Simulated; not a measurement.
**MoSi2-type CmAl₂**

The computed numbers are results of PBE+U (U_eff = 4 eV on Cm 5f), scalar-relativistic (collinear spin) in a plane-wave PAW code at 420 eV, Γ-centred 12×12×12 mesh, 0.05 eV Gaussian smearing. The datasets are the program's generated set soft_2.

```
Cm Al
1.0
    -1.69086    1.69086    5.76222
     1.69086   -1.69086    5.76222
     1.69086    1.69086   -5.76222
Cm Al
1 2
Cartesian
  0.0000 0.0000 0.0000
  0.0000 0.0000 3.5906
  0.0000 0.0000 7.9339
```

The structure was built from a prototype; whether the compound forms in it isn't claimed.

The geometry is fixed. Moments are started on Cm in several ways. q is the propagation vector of an order in a doubled cell, in units of this cell's reciprocal vectors; doubled cells take an equivalent mesh or are counted from a ferromagnetic run in the same cell, unless said otherwise. Energies count from the first row, the state in which the cell was relaxed.

The starts:
- ferromagnetic
- no spin polarisation
- antiparallel, q = (0, 0, 1/2)
- antiparallel, q = (0, 1/2, 0)
- antiparallel, q = (1/2, 1/2, 1/2)

Problem. Which start ends lowest?

Solution. Lowest, alike within 0.5 meV/atom: ferromagnetic; antiparallel, q = (1/2, 1/2, 1/2).

```tsv
start	largest typed moment (μB)	ΔE (meV/atom)	gap on the mesh (eV)	P (GPa)	final spin moments (μB)
ferromagnetic	7.87*	0.0	metal	0.0	Cm 7.16
no spin polarisation	0.00	2051.2	metal	-0.6	none
antiparallel, q = (0, 0, 1/2)	7.00*	21.0	metal	-0.3	Cm 7.02, -7.02
antiparallel, q = (0, 1/2, 0)	7.00*	12.4	metal	-0.1	Cm 7.11, -7.11
antiparallel, q = (1/2, 1/2, 1/2)	7.00*	0.0	metal	0.0	Cm 7.16, -7.16
```

A star marks runs that didn't start from the typed moments alone: they went on from the state of an earlier run.

The program noted a lower state or an instability beside: antiparallel, q = (0, 0, 1/2); antiparallel, q = (0, 1/2, 0). The lower rows of the table may be what it saw.

The row without spin polarisation prices the pairing of the open shell's electrons, in one of several fillings that the shell can take under U, not a magnetic ordering energy.

Only orders that fit these small cells were tried, so the real crystal's order may be another.

Scalar-relativistic only: spin–orbit splittings of the heavy atoms' levels are missing. Site moments are of spin, integrated over atomic spheres.

A lower state of the open shells can't be excluded.

Cost: 7 of the runs behind this (inputs of 3 to 6 atoms) took 14 to 95 s of wall time each (median 51 s), on 2 threads (processor not recorded). Of these: PBE+U fixed-volume relaxation (3 atoms), 41 s; PBE+U single point (5 runs, 3 to 6 atoms), 14 to 95 s each. Each time covers all that its run computed. The program was a development build.
